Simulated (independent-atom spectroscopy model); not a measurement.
# X-ray reflectivity of AlAs / C / SiO₂

Calculated: specular X-ray reflectivity by Parratt recursion with Névot-Croce roughness and Henke factors; no beam divergence or background; θ is the grazing angle of incidence, not 2θ. Photon energy 8047.8 eV; layers from the top.

| layer | density (g/cm³) | thickness (nm) | roughness of its top (nm) |
| --- | --- | --- | --- |
| AlAs | 3.33 | 42.8 | 0.12 |
| C | 1.96 | 7.23 | 0.13 |
| SiO₂ | 2.2 | substrate | 0.24 |

(θ (°), log₁₀ R): (0.070, -0.01), (0.090, -0.01), (0.110, -0.01), (0.130, -0.02), (0.150, -0.02), (0.170, -0.02), (0.190, -0.03), (0.210, -0.04), (0.230, -0.06), (0.250, -0.17), (0.270, -1.03), (0.290, -0.75), (0.310, -1.13), (0.330, -1.72), (0.350, -1.28), (0.370, -1.42), (0.390, -2.08), (0.410, -2.01), (0.430, -1.72), (0.450, -1.88), (0.470, -2.40), (0.490, -2.47), (0.510, -2.17), (0.530, -2.19), (0.550, -2.50), (0.570, -2.83), (0.590, -2.66), (0.610, -2.51), (0.630, -2.59), (0.650, -2.86), (0.670, -3.11), (0.690, -2.95), (0.710, -2.79), (0.730, -2.84), (0.750, -3.13), (0.770, -3.45), (0.790, -3.17), (0.810, -2.97), (0.830, -3.05), (0.850, -3.44)

The reflectivity stays below one half from 0.27° on. Away from its ends the grid shows 7 minima deeper than 0.02 in log₁₀ R, and log₁₀ R is -3.4 at 0.85°.
